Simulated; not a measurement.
Input:

Input:
```yaml
crystal:
  lattice:
    - [3.1726147712, 0.0, 0.0]
    - [-1.5863073856, 2.7475649882, 0.0]
    - [0.0, 0.0, 38.0]
  periodic: [true, true, false]
  atoms:
    - { symbol: Cl, position: [0.0, 0.0, 0.4208133109] }
    - { symbol: Mo, position: [0.6666666667, 0.3333333333, 0.4696153454] }
    - { symbol: C, position: [0.0, 0.0, 0.5] }
    - { symbol: Mo, position: [0.3333333333, 0.6666666667, 0.5303846546] }
    - { symbol: Cl, position: [0.0, 0.0, 0.5791866891] }
kpoints:
  mp_grid: { grid: [24, 24, 1] }
hamiltonian:
  xc: r2scan
  dispersion: d4
  pseudopotentials: { kind: paw }
scf:
  occupations: { method: gaussian, width: 0.05 }
relax:
  f_tol: 0.005
  max_steps: 150
output:
  eigenvalues: true
  stress: true
  write_potential: true
  volumetric_format: []
```

Output (shortened):

```
WARN output.stress: scf.convergence.dr2_threshold = 2.5e-8 eV (the default of a walk held to its f_tol) is looser than the 5e-10 eV advised for a printed …
Pseudopotential: Cl, paw, valence charge 7
Pseudopotential: Mo, paw, valence charge 14
Pseudopotential: C, paw, valence charge 4
Functional definition: r2SCAN
Crystal: 5 atoms, lattice volume = 331.245 Å³
Basis set: ecut = 500 eV, 8377 PW (Γ), exchange–correlation on 96×96×1152 points (64 copies of the dense FFT grid, shifted against one another)
Bands: 28, of which v1, the nominal top of the filled ones, is band 23 counted from 1 (22 counted from 0)
Symmetry: 12 space group operations
Space group: P-3m1 (ITA 164), of the structure as read, at distance tolerance 6.9e-5 Å
k-points: 61 of 576
SCF iter   1: F=—  HF=-12356.500446 eV  |F-HF|=—  |Δ(HF+E_count)|=         —  Δρ=4.30e-3  dr2=9.01e-2  dr2_τ=1.45e-1  ethr=1.77e-3  ⟨swp⟩=14.9  Hψ=13654  notcnv=0
preconditioner: auto → LDOS
SCF iter   2: F=—  HF=-12356.554548 eV  |F-HF|=—  |Δ(HF+E_count)|=   5.41e-2  Δρ=2.06e-3  dr2=2.53e-2  dr2_τ=1.62e-3  ethr=1.96e-4  ⟨swp⟩=3.5  Hψ=4917  notcnv=0  defer=50
SCF iter   3: F=—  HF=-12356.548885 eV  |F-HF|=—  |Δ(HF+E_count)|=   5.66e-3  Δρ=6.65e-4  dr2=2.45e-3  dr2_τ=1.61e-4  ethr=5.50e-5  ⟨swp⟩=3.7  Hψ=4229  notcnv=0  defer=50
SCF iter   4: F=—  HF=-12356.548726 eV  |F-HF|=—  |Δ(HF+E_count)|=   1.59e-4  Δρ=1.71e-4  dr2=5.36e-5  dr2_τ=1.08e-5  ethr=5.32e-6  ⟨swp⟩=3.2  Hψ=3163  notcnv=0  defer=50
SCF iter   5: F=—  HF=-12356.548968 eV  |F-HF|=—  |Δ(HF+E_count)|=   2.42e-4  Δρ=4.79e-5  dr2=7.43e-6  dr2_τ=1.67e-6  ethr=1.17e-7  ⟨swp⟩=3.2  Hψ=3989  notcnv=0  defer=50
SCF iter   6: F=—  HF=-12356.548974 eV  |F-HF|=—  |Δ(HF+E_count)|=   5.64e-6  Δρ=2.04e-5  dr2=1.49e-6  dr2_τ=2.02e-7  ethr=1.62e-8  ⟨swp⟩=3.6  Hψ=4088  notcnv=0  defer=50
SCF iter   7: F=-12356.548975 eV  HF=-12356.548975 eV  |F-HF|=1.86e-7  |Δ(HF+E_count)|=   7.71e-7  Δρ=5.16e-6  dr2=4.54e-8  dr2_τ=8.89e-9  ethr=1.36e-9  ⟨swp⟩=24.7  Hψ=22649  notcnv=0
SCF 1 converged in 7 iterations: F = -12356.548975 eV  dr2 = 4.54e-8
relax step   1: F+E_penalty+E_count = -12356.54897495 eV  Δ(F+E_penalty+E_count) = +0.000e0 eV  max|allowed force component| = 4.073e-1 eV/Å  Δτ_max = 0.0000 Å  (7 SCF iters, dr2 threshold 6.25e-7 eV, accepted)
Crystal: 5 atoms, lattice volume = 331.245 Å³
iter 1 solved again at ethr=4.99e-5 eV; its pass at ethr=3.10e-3 eV (dr2=2.30e-2 eV) is discarded
SCF iter   1: F=—  HF=-12356.359289 eV  |F-HF|=—  |Δ(HF+E_count)|=         —  Δρ=2.81e-3  dr2=2.24e-2  dr2_τ=4.14e-1  ethr=4.99e-5  ⟨swp⟩=3.7  Hψ=8367  notcnv=0  defer=50
preconditioner: auto → LDOS
SCF iter   2: F=—  HF=-12356.552256 eV  |F-HF|=—  |Δ(HF+E_count)|=   1.93e-1  Δρ=1.36e-3  dr2=5.51e-3  dr2_τ=7.70e-4  ethr=4.88e-5  ⟨swp⟩=2.9  Hψ=3685  notcnv=0  defer=50
SCF iter   3: F=—  HF=-12356.551874 eV  |F-HF|=—  |Δ(HF+E_count)|=   3.82e-4  Δρ=5.15e-4  dr2=1.51e-3  dr2_τ=1.72e-4  ethr=1.20e-5  ⟨swp⟩=3.5  Hψ=3944  notcnv=0  defer=50
SCF iter   4: F=—  HF=-12356.551797 eV  |F-HF|=—  |Δ(HF+E_count)|=   7.70e-5  Δρ=1.72e-4  dr2=7.23e-5  dr2_τ=1.74e-5  ethr=3.29e-6  ⟨swp⟩=2.7  Hψ=3208  notcnv=0  defer=50
SCF iter   5: F=-12356.551772 eV  HF=-12356.551776 eV  |F-HF|=3.81e-6  |Δ(HF+E_count)|=   2.15e-5  Δρ=4.52e-5  dr2=1.01e-5  dr2_τ=3.84e-7  ethr=2.25e-8  ⟨swp⟩=25.9  Hψ=27142  notcnv=0
SCF 2 converged in 5 iterations: F = -12356.551772 eV  dr2 = 1.01e-5
relax step   2: F+E_penalty+E_count = -12356.55177219 eV  Δ(F+E_penalty+E_count) = -2.797e-3 eV  max|allowed force component| = 2.467e-1 eV/Å  Δτ_max = 0.0643 Å  (5 SCF iters, dr2 threshold 1.04e-5 eV, accepted)
Crystal: 5 atoms, lattice volume = 331.245 Å³
SCF iter   1: F=—  HF=-12356.540480 eV  |F-HF|=—  |Δ(HF+E_count)|=         —  Δρ=1.27e-3  dr2=5.70e-3  dr2_τ=8.41e-2  ethr=1.12e-4  ⟨swp⟩=4.7  Hψ=5631  notcnv=0  defer=50
preconditioner: auto → LDOS
SCF iter   2: F=—  HF=-12356.563310 eV  |F-HF|=—  |Δ(HF+E_count)|=   2.28e-2  Δρ=5.27e-4  dr2=5.44e-4  dr2_τ=1.19e-4  ethr=1.24e-5  ⟨swp⟩=3.0  Hψ=4636  notcnv=0  defer=51
SCF iter   3: F=—  HF=-12356.563565 eV  |F-HF|=—  |Δ(HF+E_count)|=   2.56e-4  Δρ=1.60e-4  dr2=1.33e-4  dr2_τ=1.61e-5  ethr=1.18e-6  ⟨swp⟩=3.3  Hψ=4012  notcnv=0  defer=51
SCF iter   4: F=—  HF=-12356.563565 eV  |F-HF|=—  |Δ(HF+E_count)|=   2.29e-7  Δρ=6.13e-5  dr2=1.43e-5  dr2_τ=2.52e-6  ethr=2.90e-7  ⟨swp⟩=2.4  Hψ=3030  notcnv=0  defer=51
SCF iter   5: F=-12356.563562 eV  HF=-12356.563562 eV  |F-HF|=1.04e-7  |Δ(HF+E_count)|=   3.03e-6  Δρ=1.74e-5  dr2=1.03e-6  dr2_τ=3.65e-8  ethr=8.27e-9  ⟨swp⟩=27.2  Hψ=25116  notcnv=0
SCF 3 converged in 5 iterations: F = -12356.563562 eV  dr2 = 1.03e-6
  Residual-converged pass: ⟨swp⟩=1.0  Hψ=1952  notcnv=0  max |occ|·‖R‖ = 7.1e-9 eV (tolerance 1.0e-8 eV)  dr2=1.03e-6  dr2_τ=3.65e-8  dr2_onsite=3.23e-8  max |Δocc| = 1.2e-10
relax step   3: F+E_penalty+E_count = -12356.56356228 eV  Δ(F+E_penalty+E_count) = -1.179e-2 eV  max|allowed force component| = 3.567e-2 eV/Å  Δτ_max = 0.0320 Å  (5 SCF iters, dr2 threshold 3.80e-6 eV, accepted)
Crystal: 5 atoms, lattice volume = 331.245 Å³
SCF iter   1: F=—  HF=-12356.563295 eV  |F-HF|=—  |Δ(HF+E_count)|=         —  Δρ=1.33e-4  dr2=2.02e-4  dr2_τ=3.78e-4  ethr=7.04e-7  ⟨swp⟩=3.5  Hψ=4808  notcnv=0
preconditioner: auto → LDOS
SCF iter   2: F=—  HF=-12356.563455 eV  |F-HF|=—  |Δ(HF+E_count)|=   1.60e-4  Δρ=5.99e-5  dr2=2.56e-5  dr2_τ=4.37e-6  ethr=4.40e-7  ⟨swp⟩=3.0  Hψ=3649  notcnv=0
SCF iter   3: F=—  HF=-12356.563640 eV  |F-HF|=—  |Δ(HF+E_count)|=   1.85e-4  Δρ=3.50e-5  dr2=7.40e-6  dr2_τ=4.22e-7  ethr=5.57e-8  ⟨swp⟩=3.8  Hψ=4230  notcnv=0
SCF iter   4: F=—  HF=-12356.563638 eV  |F-HF|=—  |Δ(HF+E_count)|=   1.56e-6  Δρ=7.54e-6  dr2=1.49e-7  dr2_τ=2.39e-8  ethr=1.61e-8  ⟨swp⟩=3.0  Hψ=3098  notcnv=0
SCF iter   5: F=-12356.563638 eV  HF=-12356.563638 eV  |F-HF|=1.45e-8  |Δ(HF+E_count)|=   1.09e-7  Δρ=2.94e-6  dr2=2.86e-8  dr2_τ=4.72e-9  ethr=1.73e-10  ⟨swp⟩=21.3  Hψ=21352  notcnv=0
SCF 4 converged in 5 iterations: F = -12356.563638 eV  dr2 = 2.86e-8
relax step   4: F+E_penalty+E_count = -12356.56363826 eV  Δ(F+E_penalty+E_count) = -7.598e-5 eV  max|allowed force component| = 5.957e-3 eV/Å  Δτ_max = 0.0026 Å  (5 SCF iters, dr2 threshold 7.95e-8 eV, accepted)
Crystal: 5 atoms, lattice volume = 331.245 Å³
SCF iter   1: F=—  HF=-12356.563452 eV  |F-HF|=—  |Δ(HF+E_count)|=         —  Δρ=2.36e-5  dr2=6.90e-6  dr2_τ=1.03e-5  ethr=1.98e-7  ⟨swp⟩=2.5  Hψ=3512  notcnv=0
preconditioner: auto → LDOS
SCF iter   2: F=—  HF=-12356.563642 eV  |F-HF|=—  |Δ(HF+E_count)|=   1.91e-4  Δρ=1.10e-5  dr2=8.97e-7  dr2_τ=1.18e-7  ethr=1.50e-8  ⟨swp⟩=3.0  Hψ=3811  notcnv=0
SCF iter   3: F=—  HF=-12356.563642 eV  |F-HF|=—  |Δ(HF+E_count)|=   1.06e-7  Δρ=5.53e-6  dr2=2.12e-7  dr2_τ=1.09e-8  ethr=1.95e-9  ⟨swp⟩=4.0  Hψ=4493  notcnv=0
SCF iter   4: F=-12356.563642 eV  HF=-12356.563642 eV  |F-HF|=4.24e-9  |Δ(HF+E_count)|=   3.92e-8  Δρ=1.18e-6  dr2=4.20e-9  dr2_τ=7.24e-10  ethr=5.43e-11  ⟨swp⟩=17.0  Hψ=20728  notcnv=0
SCF 5 converged in 4 iterations: F = -12356.563642 eV  dr2 = 4.20e-9
relax step   5: F+E_penalty+E_count = -12356.56364233 eV  Δ(F+E_penalty+E_count) = -4.071e-6 eV  max|allowed force component| = 1.048e-4 eV/Å  Δτ_max = 0.0006 Å  (4 SCF iters, accepted)
Crystal: 5 atoms, lattice volume = 331.245 Å³
iter 1 solved again at ethr=9.19e-12 eV; its pass at ethr=3.10e-3 eV (dr2=4.23e-9 eV) is discarded
SCF iter   1: F=—  HF=-12356.563642 eV  |F-HF|=—  |Δ(HF+E_count)|=         —  Δρ=1.17e-6  dr2=4.21e-9  dr2_τ=7.23e-10  ethr=9.19e-12  ⟨swp⟩=1.4  Hψ=11342  notcnv=0
preconditioner: auto → LDOS
SCF iter   2: F=-12356.563642 eV  HF=-12356.563642 eV  |F-HF|=2.08e-9  |Δ(HF+E_count)|=   6.48e-9  Δρ=7.58e-7  dr2=4.07e-9  dr2_τ=2.02e-10  ethr=9.15e-12  ⟨swp⟩=15.3  Hψ=17873  notcnv=0
SCF 6 converged in 2 iterations: F = -12356.563642 eV  dr2 = 4.07e-9
WARN: The output density's exchange-correlation potential varies sharply where the density is thin …
the relaxation is at rest under the 12 symmetry operations that the run kept from its start: a minimum is not shown …
SCF converged after 2 iterations
Stability not checked: this state was not tested for a lower state beside it, because too few of the mixer's solves of this state at the end of the SCF gave a …
Free energy (F): -12356.563642 eV
Harris-Foulkes:  -12356.563642 eV  (|F-HF|=2.08e-9)
Internal energy: -12356.560833 eV  (E = F + TS)
E sigma→0 (E₀):  -12356.562237 eV
Entropy (-TS):   -0.002810 eV (-0.562 meV/atom)
Fermi energy:    -4.972610 eV
--- Per-component energies (eV) ---
  E_band       = -1131.082312
  E_kinetic    = 1291.107762
  E_local      = -162438.048104  (includes V_loc(G=0)·N_el)
  E_nonlocal   = 368.822366
  E_hartree    = 80363.341541
  E_xc         = -611.921673
  E_vxc        = -845.458073  (∫ρ·V_xc dr)
  E_paw        = -7867.557634  (= ΣΔE_a)
  E_vpaw       = -285.102350  (= ΣTr[D̂ρ^β])
  E_aug_tail   = 0.000083  (compensation charges beyond the density's cutoff)
  E_vtau       = 50.901899  (kinetic-family band-sum trace: ∫τ·v_τ [+ j·A + Jᵃ·Aᵃ] dr)
  E_ewald      = 76538.989230
  E_disp       = -0.554409  (pairwise vdW)
  E_core_change = -0.739995  (= ΣΔE_core)
  E_smearing   = -0.002810  (= −TS)
  E_closure    = 0.000000  (closes the sum)
  Σ components = -12356.563642   (vs F -12356.563642, Δ=0.00e0)
  [band-id]    e_kinetic+e_local+e_nonlocal+2·e_hartree+e_vxc+e_vpaw+e_augmentation_tail+e_vtau = -1131.093335   (vs E_band -1131.082312, Δ=-1.10e-2)
--- Forces (eV/Å), atoms counted from 1 ---
  atom   1  Cl     0.00000000     0.00000000    -0.00001600
  atom   2  Mo     0.00000000     0.00000000    -0.00014936
  atom   3  C      0.00000000     0.00000000     0.00000000
  atom   4  Mo     0.00000000     0.00000000     0.00014936
  atom   5  Cl     0.00000000     0.00000000     0.00001600
  max |Σ_I F_I| component: 3.47e-17 eV/Å
--- 2D stress c σ (N/m, compression-positive) ---
       -5.631930       0.000000       0.000000
        0.000000      -5.631930       0.000000
        0.000000       0.000000       0.000000
  P = ½ c Tr σ = -5.6319 N/m
--- Band table (eV; the first three rows and the last of 61) ---
  k-point 0: bands = ["-68.8183", "-68.7242", "-42.5097", "-41.9744", "-41.9744", "-41.9690", "-41.8876", "-41.8876", "-23.0562", "-22.9791", "-18.3259", "-13.0277", "-10.6776", "-10.5777", "-10.5777", "-9.6531", "-8.6757", "-8.6757", "-8.1102", "-8.1102", …
  k-point 1: bands = ["-68.8172", "-68.7238", "-42.5076", "-41.9969", "-41.9773", "-41.9548", "-41.8934", "-41.8879", "-23.0394", "-22.9645", "-18.3115", "-12.9919", "-10.7622", "-10.5617", "-10.5332", "-9.6606", "-8.7259", "-8.6790", "-8.2089", "-8.1471", …
  k-point 2: bands = ["-68.8140", "-68.7227", "-42.5014", "-42.0309", "-41.9857", "-41.9456", "-41.9097", "-41.8892", "-22.9899", "-22.9211", "-18.2697", "-12.8875", "-10.9078", "-10.5168", "-10.5036", "-9.6830", "-8.8735", "-8.6923", "-8.4651", "-8.2436", …
  k-point 60: bands = ["-68.7229", "-68.7229", "-42.3614", "-42.3573", "-42.3573", "-42.1169", "-41.9959", "-41.9959", "-21.8261", "-21.8213", "-17.5688", "-11.8655", "-11.8655", "-11.1789", "-11.1789", "-11.0605", "-10.5986", "-10.1824", "-10.1824", …
--- Relaxed structure (5 steps of the walk, 5 accepted, 0 SCFs on fresh bases) ---
  F+E_penalty+E_count = -12356.56364233 eV   max|allowed force component| = 1.048e-4 eV/Å
  cell:  # Å, volume = 331.2447 Å³
    - [3.172614771153261, 0.0, 0.0]
    - [-1.5863073855766305, 2.747564988240477, 0.0]
    - [0.0, 0.0, 38.0]
  atoms:
    - { symbol: Cl, position: [0.0, 0.0, 0.4216130770494411] }
    - { symbol: Mo, position: [0.6666666666666667, 0.33333333333333337, 0.470251622593437] }
    - { symbol: C, position: [0.0, 0.0, 0.5] }
    - { symbol: Mo, position: [0.33333333333333337, 0.6666666666666669, 0.5297483774065631] }
    - { symbol: Cl, position: [0.0, 0.0, 0.578386922950559] }
```

Cost: roughly 6 core-minutes on shared cores.

This run is a variant of the relaxed cell: strain +2 % along x, +2 % along y, atoms relaxed.

The layer was typed in or built on a layer type; whether it exists free-standing was not checked. The strained cell keeps its size and symmetry. The run has no spin polarisation, so a magnetic state of the Mo atoms, which could lie lower, was not tried.

Potentials: the later of the program's two PAW sets.

The program is a plane-wave DFT code.
